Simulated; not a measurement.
Relaxed candidate structures of CdO:

A. Pm-3m (No. 221), cP2, CsCl type; a = b = c = 2.882 Å, α = β = γ = 90.00°; Cd 1b (0.500, 0.500, 0.500); O 1a (0.000, 0.000, 0.000)

B. P-6m2 (No. 187), hP2, AFLOW prototype AB_hP2_187_d_a (B_h, as in WC); a = 3.1960 Å, b = 3.1960 Å, c = 2.9353 Å, α = 90.00°, β = 90.00°, γ = 120.00°; Cd 1a (0.000, 0.000, 0.000); O 1f (0.667, 0.333, 0.500)

C. I4/mcm (No. 140), tI16; a = b = 6.0096 Å, c = 6.3268 Å, α = β = γ = 90.00°; Cd 8h (0.189, 0.311, 0.000); O 4b (0.000, 0.500, 0.250); O 4c (0.000, 0.000, 0.000)

D. P6₃/mmc (No. 194), hP12, AFLOW prototype AB_hP12_194_af_bf (as in MoC); a = b = 3.280 Å, c = 16.627 Å, α = β = 90.00°, γ = 120.00°; Cd 2b (0.000, 0.000, 0.250); Cd 4f (0.667, 0.333, 0.082); O 2a (0.000, 0.000, 0.000); O 4f (0.333, 0.667, 0.164)

**Question.** Rank these by energy per atom (lowest first), as PBEsol (plane waves to 420 eV, PAW, scalar-relativistic) gives it.

**Answer.** D (reference), B (+0.12 eV/atom), C (+0.21 eV/atom), A (+0.35 eV/atom)

The lowest structure calculated, Fm-3m, cF8, rock salt type, is not among these; it lies 0.03 eV/atom below the lowest of them. Probably no minimum, since a slightly shaken restart fell lower: I4/mcm, tI16 (by 0.25 eV/atom, to Fm-3m).  1 generated cell of layers, chains or molecules, poorly bound without dispersion, is left out. Each run could gain symmetry but not lose that of its start, so entries can be saddle points. All of these are generated cells (placed on structure types, drawn at random, substituted or restacked) that were not matched to a known phase here. Energies are at zero temperature and pressure, without zero-point motion. No spin polarisation in the result.
